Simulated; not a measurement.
Unnamed-code input:

Unnamed-code input:
```yaml
crystal:
  lattice:
    - [2.7199324646, 0.0, 0.0]
    - [0.0, 2.7199324646, 0.0]
    - [0.0, 0.0, 4.1299147065]
  atoms:
    - { symbol: Pd, position: [0.0, 0.0, 0.0] }
    - { symbol: Mo, position: [0.5, 0.5, 0.5] }
kpoints:
  mp_grid: { grid: [15, 15, 10] }
basis: { xc_grid: 2 }
hamiltonian:
  xc: pbe
  pseudopotentials: { kind: paw }
scf:
  occupations: { method: gaussian, width: 0.1 }
relax:
  f_tol: 0.01
  max_steps: 60
  cell: { stress_tol: 0.015 }
output: { eigenvalues: true }
```

Output (shortened):

```
Relaxation: its limit of steps is 60 (relax.max_steps)
Pseudopotentials: kind: paw
Pseudopotential: Pd, paw, valence charge 18
Pseudopotential: Mo, paw, valence charge 14
Functional definition: PBE
Crystal: 2 atoms, lattice volume = 30.553 Å³
Basis set: ecut = 420 eV, 617 PW (Γ), exchange–correlation on 40×40×60 points (8 copies of the dense FFT grid, shifted against one another)
Bands: 20, of which v1, the nominal top of the filled ones, is band 16 counted from 1 (15 counted from 0)
Symmetry: 16 space group operations
Space group: P4/mmm (ITA 123), of the structure as read, at distance tolerance 3.1e-5 Å
k-points: 216 of 2250
Initial wavefunctions: pseudopotential atomic-orbital guess
Eigensolver: davidson
Functional: x = pbe(κ = 0.804, μ = 0.2195149727645171), c = pbe(β = 0.06672455060314922)
all-band conjugate gradients solve this SCF's bands
SCF 1 converged in 6 iterations: F = -11928.833648 eV  dr2 = 1.45e-9
relax step   1: F+E_penalty+E_count = -11928.83364797 eV  Δ(F+E_penalty+E_count) = +0.000e0 eV  max|allowed force component| = 0.0 eV/Å  Δτ_max = 0.0000 Å  P = -0.275 GPa  Ω = 30.553 Å³  (6 SCF iters, dr2 threshold 1.00e-7 eV, accepted)
density extrapolation: transplant  |δρ|_rms = 7.678e-2 e/Å³  SAD shift = 8.149e-3 e/Å³
Crystal: 2 atoms, lattice volume = 30.478 Å³
Initial density: handed on by an earlier stage of this run
Initial wavefunctions: those handed on with the density
SCF 2 converged in 6 iterations: F = -11928.833830 eV  dr2 = 1.09e-10
relax step   2: F+E_penalty+E_count = -11928.83383013 eV  Δ(F+E_penalty+E_count) = -1.822e-4 eV  max|allowed force component| = 0.0 eV/Å  Δτ_max = 0.0000 Å  P = +0.304 GPa  Ω = 30.478 Å³  energy of the carried Pulay correction = +2.231e-5 eV  (6 SCF iters, …
density extrapolation: transplant  |δρ|_rms = 7.694e-2 e/Å³  SAD shift = 3.310e-3 e/Å³
Crystal: 2 atoms, lattice volume = 30.536 Å³
SCF 3 converged in 6 iterations: F = -11928.833876 eV  dr2 = 9.91e-12
relax step   3: F+E_penalty+E_count = -11928.83387627 eV  Δ(F+E_penalty+E_count) = -4.614e-5 eV  max|allowed force component| = 0.0 eV/Å  Δτ_max = 0.0000 Å  P = -0.135 GPa  Ω = 30.536 Å³  energy of the carried Pulay correction = +2.640e-6 eV  (6 SCF iters, …
density extrapolation: transplant  |δρ|_rms = 7.683e-2 e/Å³  SAD shift = 1.113e-3 e/Å³
Crystal: 2 atoms, lattice volume = 30.517 Å³
SCF 4 converged in 6 iterations: F = -11928.833893 eV  dr2 = 1.38e-12
relax step   4: F+E_penalty+E_count = -11928.83389299 eV  Δ(F+E_penalty+E_count) = -1.672e-5 eV  max|allowed force component| = 0.0 eV/Å  Δτ_max = 0.0000 Å  P = +0.006 GPa  Ω = 30.517 Å³  energy of the carried Pulay correction = +9.808e-6 eV  (6 SCF iters, …
Crystal: 2 atoms, lattice volume = 30.517 Å³
Initial wavefunctions: pseudopotential atomic-orbital guess (no wavefunctions were taken with the density)
SCF 5 converged in 9 iterations: F = -11928.833884 eV  dr2 = 3.27e-19
relax step   5: F+E_penalty+E_count = -11928.83388363 eV  Δ(F+E_penalty+E_count) = +9.362e-6 eV  max|allowed force component| = 0.0 eV/Å  Δτ_max = 0.0000 Å  P = +0.006 GPa  Ω = 30.517 Å³  stress off target by 1.41e-2 GPa  SCF on the basis re-selected at this …
SCF converged after 9 iterations
Stability not checked: this state was not tested for a lower state beside it, because too few of the mixer's solves of this state at the end of the SCF gave a …
Free energy (F): -11928.833884 eV
Harris-Foulkes:  -11928.833884 eV  (|F-HF|=0.00e0)
Internal energy: -11928.824441 eV  (E = F + TS)
E sigma→0 (E₀):  -11928.829162 eV
Entropy (-TS):   -0.009443 eV (-4.721 meV/atom)
Fermi energy:    20.743909 eV
--- Per-component energies (eV) ---
  E_band       = -196.726589
  E_kinetic    = 953.204175
  E_local      = -2633.996851  (includes V_loc(G=0)·N_el)
  E_nonlocal   = 358.203063
  E_hartree    = 1019.398889
  E_xc         = -352.506136
  E_vxc        = -441.131144  (∫ρ·V_xc dr)
  E_paw        = -6950.361586  (= ΣΔE_a)
  E_vpaw       = -471.803876  (= ΣTr[D̂ρ^β])
  E_aug_tail   = 0.000266  (compensation charges beyond the density's cutoff)
  E_ewald      = -4322.766261
  E_smearing   = -0.009443  (= −TS)
  E_closure    = 0.000000  (closes the sum)
  Σ components = -11928.833884   (vs F -11928.833884, Δ=0.00e0)
--- Forces (eV/Å), atoms counted from 1 ---
  atom   1  Pd     0.00000000     0.00000000     0.00000000
  atom   2  Mo     0.00000000     0.00000000     0.00000000
  max |Σ_I F_I| component: 0.0 eV/Å
--- Stress (GPa, compression-positive) ---
        0.002485       0.000000       0.000000
        0.000000       0.002485       0.000000
        0.000000       0.000000       0.014052
  P = ⅓ Tr σ = 0.0063 GPa (0.063 kbar)
  The stress holds the Pulay correction. Without it, at fixed plane waves, as pw.x and ABINIT print it: P = -0.0512 GPa
  The stress includes an estimate of the error left by incomplete SCF convergence (largest component  0.0000 GPa; it does not cover the PAW one-centre terms).
--- Band table (eV; the first three rows and the last of 216) ---
  k-point 0: bands = ["-64.3119", "-40.5423", "-30.1072", "-29.8497", "-29.8497", "-14.6147", "-14.0563", "-14.0563", "13.1549", "14.7980", "15.2091", "17.8260", "17.8260", "17.9321", "19.2849", "19.7012", "22.8280", "23.1411", "23.1411", "23.8127"]
  k-point 1: bands = ["-64.3119", "-40.5424", "-30.1067", "-29.8497", "-29.8497", "-14.6175", "-14.0565", "-14.0565", "13.2730", "14.8535", "15.2454", "17.8669", "17.8669", "17.8711", "19.2896", "19.5795", "22.4569", "23.0187", "23.0187", "23.8027"]
  k-point 2: bands = ["-64.3119", "-40.5428", "-30.1053", "-29.8496", "-29.8496", "-14.6251", "-14.0569", "-14.0569", "13.6153", "15.0080", "15.3486", "17.7045", "17.9804", "17.9804", "19.2230", "19.3019", "21.5925", "22.7034", "22.7034", "23.7765"]
  k-point 215: bands = ["-64.2692", "-40.3093", "-30.0706", "-30.0704", "-30.0564", "-14.9083", "-14.9075", "-14.4127", "15.5809", "16.2775", "16.5746", "16.5912", "17.9377", "18.1754", "18.4409", "20.3498", "21.7743", "25.3567", "29.0266", "29.6872"]
  band table: 20 of 20 bands, residual norms ≤ 1.0e-3 eV
--- Relaxed structure (4 steps of the walk, 4 accepted, 1 SCFs on fresh bases) ---
  F+E_penalty+E_count = -11928.83388363 eV   max|allowed force component| = 0.0 eV/Å   (the final SCF, on the basis selected at the relaxed cell)
to start a new deck from the relaxed geometry:
  cell:  # Å, volume = 30.5171 Å³
    - [2.7153458772806, 0.0, 0.0]
    - [0.0, 2.7153458772806, 0.0]
    - [0.0, 0.0, 4.138979636150005]
  atoms:
    - { symbol: Pd, position: [0.0, 0.0, 0.0] }
    - { symbol: Mo, position: [0.5000000000000001, 0.5000000000000001, 0.5] }
```

Cost: roughly 40 core-seconds on shared cores.

The start of the workflow was typed in or built on a structure type; neither database checked (COD, Materials Project) lists it. Its standing as an ambient phase is unchecked. The PBE relaxation kept the symmetry of its start; its stability against distortions is not shown here. No spin polarisation was allowed. Spin–orbit coupling is left out wherever it is not named.

Potentials: the later of the program's two PAW sets.

The unnamed code is a plane-wave DFT program.
